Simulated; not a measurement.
A run. Input:

Input:
```yaml
crystal:
  lattice:
    - [-2.615, 2.615, 2.615]
    - [2.615, -2.615, 2.615]
    - [2.615, 2.615, -2.615]
  atoms:
    - { symbol: K, position: [0.0, 0.0, 0.0] }
kpoints:
  mp_grid: { grid: [9, 9, 9] }
hamiltonian:
  xc: r2scan
  pseudopotentials: { paw: { folder: ./paw }, kind: paw }
scf:
  occupations: { method: gaussian, width: 0.1 }
relax:
  f_tol: 0.02
  max_steps: 150
  cell: {}
output: { eigenvalues: true }
```

Output (shortened):

```
Pseudopotential: K, paw, valence charge 9
Functional definition: r2SCAN
Crystal: 1 atoms, lattice volume = 71.528 Å³
Basis set: ecut = 500 eV, 1865 PW (Γ), exchange–correlation on 144×144×144 points (64 copies of the dense FFT grid, shifted against one another)
Bands: 9, of which v1, the nominal top of the filled ones, is band 5 counted from 1 (4 counted from 0)
Symmetry: 48 space group operations
Space group: Im-3m (ITA 229), of the structure as read, at distance tolerance 4.2e-5 Å
k-points: 35 of 729
iter 1 solved again at ethr=3.02e-4 eV; its pass at ethr=3.10e-3 eV (dr2=2.72e-2 eV) is discarded
SCF iter   1: F=—  HF=-1542.478613 eV  |F-HF|=—  |Δ(HF+E_count)|=         —  Δρ=4.64e-3  dr2=2.66e-2  dr2_τ=6.03e-4  ethr=3.02e-4  ⟨swp⟩=1.0  Hψ=2912  notcnv=0
preconditioner: auto → none
SCF iter   2: F=—  HF=-1542.478684 eV  |F-HF|=—  |Δ(HF+E_count)|=   7.17e-5  Δρ=1.67e-3  dr2=3.51e-3  dr2_τ=3.56e-4  ethr=2.95e-4  ⟨swp⟩=2.4  Hψ=606  notcnv=0
SCF iter   3: F=—  HF=-1542.480716 eV  |F-HF|=—  |Δ(HF+E_count)|=   2.03e-3  Δρ=5.87e-4  dr2=2.58e-4  dr2_τ=2.92e-5  ethr=3.90e-5  ⟨swp⟩=2.0  Hψ=595  notcnv=0
SCF iter   4: F=—  HF=-1542.481047 eV  |F-HF|=—  |Δ(HF+E_count)|=   3.31e-4  Δρ=5.28e-5  dr2=1.21e-6  dr2_τ=2.26e-7  ethr=2.86e-6  ⟨swp⟩=2.0  Hψ=438  notcnv=0
SCF iter   5: F=—  HF=-1542.481049 eV  |F-HF|=—  |Δ(HF+E_count)|=   1.75e-6  Δρ=6.83e-6  dr2=2.56e-8  dr2_τ=6.55e-9  ethr=1.11e-9  ⟨swp⟩=6.6  Hψ=1996  notcnv=0
SCF iter   6: F=-1542.481049 eV  HF=-1542.481049 eV  |F-HF|=1.23e-10  |Δ(HF+E_count)|=   3.95e-8  Δρ=2.03e-7  dr2=2.09e-11  dr2_τ=9.97e-12  ethr=2.84e-10  ⟨swp⟩=2.0  Hψ=1069  notcnv=0
SCF 1 converged in 6 iterations: F = -1542.481049 eV  dr2 = 2.09e-11
relax step   1: F+E_penalty+E_count = -1542.48104854 eV  Δ(F+E_penalty+E_count) = +0.000e0 eV  max|allowed force component| = 0.000e0 eV/Å  Δτ_max = 0.0000 Å  P = +0.254 GPa  Ω = 71.528 Å³  (6 SCF iters, dr2 threshold 1.00e-7 eV, accepted)
Crystal: 1 atoms, lattice volume = 72.070 Å³
iter 1 solved again at ethr=1.80e-7 eV; its pass at ethr=3.10e-3 eV (dr2=1.62e-5 eV) is discarded
SCF iter   1: F=—  HF=-1542.481025 eV  |F-HF|=—  |Δ(HF+E_count)|=         —  Δρ=8.76e-5  dr2=7.91e-6  dr2_τ=2.63e-4  ethr=1.80e-7  ⟨swp⟩=2.0  Hψ=2622  notcnv=0
preconditioner: auto → none
SCF iter   2: F=—  HF=-1542.481837 eV  |F-HF|=—  |Δ(HF+E_count)|=   8.12e-4  Δρ=4.92e-5  dr2=1.57e-6  dr2_τ=6.62e-7  ethr=8.79e-8  ⟨swp⟩=2.3  Hψ=490  notcnv=0
SCF iter   3: F=—  HF=-1542.481838 eV  |F-HF|=—  |Δ(HF+E_count)|=   7.70e-7  Δρ=2.47e-5  dr2=3.73e-7  dr2_τ=3.86e-8  ethr=1.74e-8  ⟨swp⟩=2.5  Hψ=473  notcnv=0
SCF iter   4: F=-1542.481838 eV  HF=-1542.481838 eV  |F-HF|=7.05e-10  |Δ(HF+E_count)|=   8.98e-8  Δρ=2.05e-6  dr2=3.18e-9  dr2_τ=1.82e-10  ethr=1.11e-9  ⟨swp⟩=6.0  Hψ=1867  notcnv=0
SCF 2 converged in 4 iterations: F = -1542.481838 eV  dr2 = 3.18e-9
relax step   2: F+E_penalty+E_count = -1542.48183775 eV  Δ(F+E_penalty+E_count) = -7.892e-4 eV  max|allowed force component| = 0.000e0 eV/Å  Δτ_max = 0.0000 Å  P = +0.221 GPa  Ω = 72.070 Å³  energy of the carried Pulay correction = -1.370e-5 eV  (4 SCF iters, …
Crystal: 1 atoms, lattice volume = 75.977 Å³
Basis set: ecut = 500 eV, 1961 PW (Γ), exchange–correlation on 144×144×144 points (64 copies of the dense FFT grid, shifted against one another)
iter 1 solved again at ethr=4.99e-6 eV; its pass at ethr=3.10e-3 eV (dr2=4.49e-4 eV) is discarded
SCF iter   1: F=—  HF=-1542.441780 eV  |F-HF|=—  |Δ(HF+E_count)|=         —  Δρ=7.18e-4  dr2=4.99e-4  dr2_τ=1.29e-2  ethr=4.99e-6  ⟨swp⟩=2.0  Hψ=2731  notcnv=0
preconditioner: auto → none
SCF iter   2: F=—  HF=-1542.484534 eV  |F-HF|=—  |Δ(HF+E_count)|=   4.28e-2  Δρ=4.49e-4  dr2=1.35e-4  dr2_τ=5.66e-5  ethr=4.99e-6  ⟨swp⟩=2.3  Hψ=640  notcnv=0
SCF iter   3: F=—  HF=-1542.484534 eV  |F-HF|=—  |Δ(HF+E_count)|=   3.28e-7  Δρ=2.26e-4  dr2=3.27e-5  dr2_τ=3.90e-6  ethr=1.50e-6  ⟨swp⟩=2.0  Hψ=458  notcnv=0
SCF iter   4: F=—  HF=-1542.484531 eV  |F-HF|=—  |Δ(HF+E_count)|=   2.82e-6  Δρ=2.11e-5  dr2=3.85e-7  dr2_τ=2.18e-8  ethr=3.63e-7  ⟨swp⟩=2.0  Hψ=473  notcnv=0
SCF iter   5: F=—  HF=-1542.484531 eV  |F-HF|=—  |Δ(HF+E_count)|=   6.87e-8  Δρ=1.80e-5  dr2=2.67e-7  dr2_τ=3.24e-8  ethr=1.11e-9  ⟨swp⟩=6.0  Hψ=1877  notcnv=0
SCF iter   6: F=-1542.484531 eV  HF=-1542.484531 eV  |F-HF|=1.98e-8  |Δ(HF+E_count)|=   2.71e-8  Δρ=8.81e-6  dr2=6.43e-8  dr2_τ=6.93e-9  ethr=1.11e-9  ⟨swp⟩=2.1  Hψ=1067  notcnv=0
SCF 3 converged in 6 iterations: F = -1542.484531 eV  dr2 = 6.43e-8
relax step   3: F+E_penalty+E_count = -1542.48453074 eV  Δ(F+E_penalty+E_count) = -2.693e-3 eV  max|allowed force component| = 0.000e0 eV/Å  Δτ_max = 0.0000 Å  P = +0.016 GPa  Ω = 75.977 Å³  energy of the carried Pulay correction = -1.095e-4 eV  (6 SCF iters, …
Crystal: 1 atoms, lattice volume = 75.977 Å³
iter 1 solved again at ethr=4.61e-8 eV; its pass at ethr=3.10e-3 eV (dr2=4.15e-6 eV) is discarded
SCF iter   1: F=—  HF=-1542.484654 eV  |F-HF|=—  |Δ(HF+E_count)|=         —  Δρ=4.85e-5  dr2=2.18e-7  dr2_τ=7.63e-7  ethr=4.61e-8  ⟨swp⟩=3.2  Hψ=3401  notcnv=0
preconditioner: auto → none
SCF iter   2: F=—  HF=-1542.484655 eV  |F-HF|=—  |Δ(HF+E_count)|=   1.09e-6  Δρ=2.43e-5  dr2=5.12e-8  dr2_τ=4.49e-8  ethr=2.42e-9  ⟨swp⟩=2.0  Hψ=438  notcnv=0
SCF iter   3: F=—  HF=-1542.484655 eV  |F-HF|=—  |Δ(HF+E_count)|=   2.47e-8  Δρ=1.08e-6  dr2=4.55e-10  dr2_τ=1.30e-10  ethr=5.69e-10  ⟨swp⟩=2.0  Hψ=475  notcnv=0
SCF iter   4: F=—  HF=-1542.484655 eV  |F-HF|=—  |Δ(HF+E_count)|=   2.73e-9  Δρ=6.67e-7  dr2=2.80e-10  dr2_τ=5.91e-11  ethr=5.05e-12  ⟨swp⟩=2.0  Hψ=475  notcnv=0
SCF iter   5: F=—  HF=-1542.484655 eV  |F-HF|=—  |Δ(HF+E_count)|=  9.85e-10  Δρ=2.34e-7  dr2=3.78e-11  dr2_τ=2.01e-12  ethr=3.11e-12  ⟨swp⟩=2.0  Hψ=475  notcnv=0
SCF iter   6: F=-1542.484655 eV  HF=-1542.484655 eV  |F-HF|=2.73e-12  |Δ(HF+E_count)|=  1.82e-11  Δρ=2.66e-8  dr2=2.15e-13  dr2_τ=8.22e-14  ethr=1.00e-12  ⟨swp⟩=5.2  Hψ=1097  notcnv=0
SCF 4 converged in 6 iterations: F = -1542.484655 eV  dr2 = 2.15e-13
relax step   4: F+E_penalty+E_count = -1542.48465540 eV  Δ(F+E_penalty+E_count) = -1.247e-4 eV  max|allowed force component| = 0.000e0 eV/Å  Δτ_max = 0.0000 Å  P = +0.017 GPa  Ω = 75.977 Å³  stress off target by 1.69e-2 GPa  SCF on the basis re-selected at …
basis re-selected at this cell: Δ(F+E_penalty+E_count) = -1.247e-4 eV, ΔP = +0.001 GPa vs the last step
SCF converged after 6 iterations
Free energy (F): -1542.484655 eV
Harris-Foulkes:  -1542.484655 eV  (|F-HF|=2.73e-12)
Internal energy: -1542.481723 eV  (E = F + TS)
E sigma→0 (E₀):  -1542.483189 eV
Entropy (-TS):   -0.002932 eV (-2.932 meV/atom)
Fermi energy:    1.684635 eV
--- Per-component energies (eV) ---
  E_band       = -150.756519
  E_kinetic    = 252.773400
  E_local      = -761.814672  (includes V_loc(G=0)·N_el)
  E_nonlocal   = 12.898884
  E_hartree    = 272.172820
  E_xc         = -132.484799
  E_vxc        = -184.557443  (∫ρ·V_xc dr)
  E_paw        = -788.109000  (= ΣΔE_a)
  E_vpaw       = -25.625703  (= ΣTr[D̂ρ^β])
  E_aug_tail   = -0.000003  (compensation charges beyond the density's cutoff)
  E_vtau       = 11.223386  (kinetic-family band-sum trace: ∫τ·v_τ [+ j·A + Jᵃ·Aᵃ] dr)
  E_ewald      = -397.722168
  E_core_change = -0.196185  (= ΣΔE_core)
  E_smearing   = -0.002932  (= −TS)
  E_closure    = 0.000000  (closes the sum)
  Σ components = -1542.484655   (vs F -1542.484655, Δ=0.00e0)
  [band-id]    e_kinetic+e_local+e_nonlocal+2·e_hartree+e_vxc+e_vpaw+e_augmentation_tail+e_vtau = -150.756512   (vs E_band -150.756519, Δ=6.55e-6)
--- Forces (eV/Å), atoms counted from 1 ---
  atom   1  K      0.00000000     0.00000000     0.00000000
  max |Σ_I F_I| component: 0.0 eV/Å
--- Stress (GPa, compression-positive) ---
        0.016943       0.000000       0.000000
        0.000000       0.016943       0.000000
        0.000000       0.000000       0.016943
  P = ⅓ Tr σ = 0.0169 GPa (0.169 kbar)
--- Band table (eV; the first three rows and the last of 35) ---
  k-point 0: bands = ["-31.9233", "-14.5962", "-14.5962", "-14.5962", "-0.5775", "6.4007", "6.4007", "6.4007", "7.3316"]
  k-point 1: bands = ["-31.9228", "-14.6037", "-14.5987", "-14.5962", "-0.4182", "6.1039", "6.1867", "6.5229", "7.1003"]
  k-point 2: bands = ["-31.9217", "-14.6225", "-14.6049", "-14.5962", "0.0481", "5.1419", "5.7625", "6.8837", "7.1196"]
  k-point 34: bands = ["-31.9168", "-14.6411", "-14.6398", "-14.6398", "3.2575", "3.5479", "5.3508", "5.3508", "5.4074"]
--- Relaxed structure (3 steps of the walk, 3 accepted, 1 SCFs on fresh bases) ---
  F+E_penalty+E_count = -1542.48465540 eV   max|allowed force component| = 0.000e0 eV/Å   (the final SCF, on the basis selected at the relaxed cell)
  cell:  # Å, volume = 75.9768 Å³
    - [-2.668129750252086, 2.668129750252086, 2.668129750252086]
    - [2.668129750252086, -2.668129750252086, 2.668129750252086]
    - [2.668129750252086, 2.668129750252086, -2.668129750252086]
  atoms:
    - { symbol: K, position: [0.0, 0.0, 0.0] }
```

Cost: very roughly 15 core-seconds on shared cores.

The r²SCAN relaxation kept the symmetry of its start.

Potentials: the earlier of the program's two PAW sets. The files were generated under PBE; for other functionals the program regenerates the frozen cores, and for LDA and PBEsol the local potential too.

The program is a plane-wave DFT code.
